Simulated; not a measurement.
# CmIr₂: single point, RPBE + D4 +U (Cm: 4.0 eV), ferromagnetic start (computed with an electronic-structure code, plane waves, PAW)

Launched as:

```bash
dft run input.yaml --threads 8 --pin off --max-ram 12288MiB --backend cpu --events-out ev --progress --plain --runs-dir out
```

Input file:

```yaml
crystal:
  lattice:
    - [0.0, 3.7804979608, 3.7804979608]
    - [3.7804979608, 0.0, 3.7804979608]
    - [3.7804979608, 3.7804979608, 0.0]
  atoms:
    - { symbol: Cm, position: [0.75, 0.75, 0.75], spin: 7.61 }
    - { symbol: Cm, position: [0.5, 0.5, 0.5], spin: 7.61 }
    - { symbol: Ir, position: [0.125, 0.125, 0.125] }
    - { symbol: Ir, position: [0.625, 0.125, 0.125] }
    - { symbol: Ir, position: [0.125, 0.625, 0.125] }
    - { symbol: Ir, position: [0.125, 0.125, 0.625] }
basis:
  ecutwfc: 420
  ecutrho_ratio: 4
kpoints:
  mp_grid: { grid: [6, 6, 6] }
hamiltonian:
  xc: rpbe
  dispersion: d4
  hubbard: { sites: [{ species: Cm, l: f, u_eff: 4.0 }] }
scf:
  occupations: { method: gaussian, width: 0.05 }
  lower_state_search: "off"
output:
  forces: true
  stress: true
  eigenvalues: true
  populations: true
  hubbard: { sites: [{ species: Cm, l: f }] }
magnetization:
  spin_polarized: true
checkpoint:
  read: start.run
  write: ck
  compress: false
  write_wavefunctions: false
  write_every: 100000
```

start.run holds the converged state of an earlier run of the same cell (PBE +U (Cm: 4.0 eV), ferromagnetic start, 6×6×6 mesh).

Question: What does this run give?

Answer: gap on the mesh zero (metallic on this mesh); pressure -4.2 GPa; largest spin moment of an atom 6.92 μB, counted in the atom's sphere (Löwdin populations divide the density otherwise); dispersion energy -11.318 eV a cell; this cell is the start of a search for zero pressure at this level, not its equilibrium.

Output (shortened):

```
Warning: checkpoint.read: hamiltonian.xc differs: saved pbe, current rpbe; the SCF iterates under this deck's functional from the saved state
Cm: projections on atomic orbitals take those of the free atom [Xe 4f14 5d10] 5f7 6s2 6p6 6d1 7s2, of charge +0.00 (hamiltonian.pseudopotentials.projection_atoms); the dataset's partial waves leave at most 1.5e-4 of an orbital's norm unspanned inside its sphere
Ir: projections on atomic orbitals take those of the free atom [Kr 4d10 4f14] 5s2 5p6 5d7 6s2, of charge +0.00 (hamiltonian.pseudopotentials.projection_atoms); the dataset's partial waves leave at most 8.4e-5 of an orbital's norm unspanned inside its sphere
Engine: dft, aarch64-unknown-linux-gnu
[…]
--- Stress (GPa, compression-positive) ---
       -4.223476       0.000000      -0.000000
        0.000000      -4.223476       0.000000
       -0.000000      -0.000000      -4.223476
  P = ⅓ Tr σ = -4.2235 GPa (-42.235 kbar)
--- Löwdin populations: 6 sites ---
  site symbol       q [e]    m [muB]
     0     Cm     18.2647     7.2363
     1     Cm     18.2647     7.2363
     2     Ir     16.7228    -0.1084
     3     Ir     16.7228    -0.1084
     4     Ir     16.7228    -0.1084
     5     Ir     16.7228    -0.1084
  spilling = 0.005570 (of n_electrons = 104.000000)
--- Occupation matrices: 2 shells (run DFT+U table (all-electron-ortho-atomic); ε = 1.27e-3) ---
  Cm0 f_5F: site group Td (-43m)
  Cm0 f_5F up     Tr n = 6.9685  λ = 0.994 0.995 0.995 0.995 0.996 0.996 0.996  [xyz 1.00 (A1 1.00) A1(1.00) | 6× z3 0.17 (T1 0.50) T1(0.50)]
  Cm0 f_5F dn     Tr n = 0.1146  λ = 0.008 0.018 0.018 0.018 0.018 0.018 0.018  [xyz 1.00 (A1 1.00) A1(1.00) | 6× z3 0.17 (T1 0.50) T1(0.50)]
  Cm1 f_5F: site group Td (-43m)
  Cm1 f_5F up     Tr n = 6.9685  λ = 0.994 0.995 0.995 0.995 0.996 0.996 0.996  [xyz 1.00 (A1 1.00) A1(1.00) | 6× z3 0.17 (T1 0.50) T1(0.50)]
  Cm1 f_5F dn     Tr n = 0.1146  λ = 0.008 0.018 0.018 0.018 0.018 0.018 0.018  [xyz 1.00 (A1 1.00) A1(1.00) | 6× z3 0.17 (T1 0.50) T1(0.50)]
  Tr n, λ and their labels are of the run-group-symmetrised matrices; stabiliser: 48 of 96 elements of G0×{1,Θ} (closed), max defect 4.0e-15 at τ = 2.7e-4
```

Time: 3.2 s on 8 threads of Arm Neoverse V1, on a shared host, peak memory 0.81 GiB, from a saved state.

Caveats: a U of this size tends to overlocalise the f shell of a metal, pnictide, chalcogenide or intermetallic, and against measured cells it swells many of them by about a tenth in volume; a lower electronic state may exist; filled bands differ between k-points; not tested for a lower state; only parallel moments were run, and the real order may differ; pairwise dispersion coefficients are little tested past Rn; spin–orbit coupling is left out; state of the open shells carried from another run; the cell was built from a structure type's sites at the measured volume.
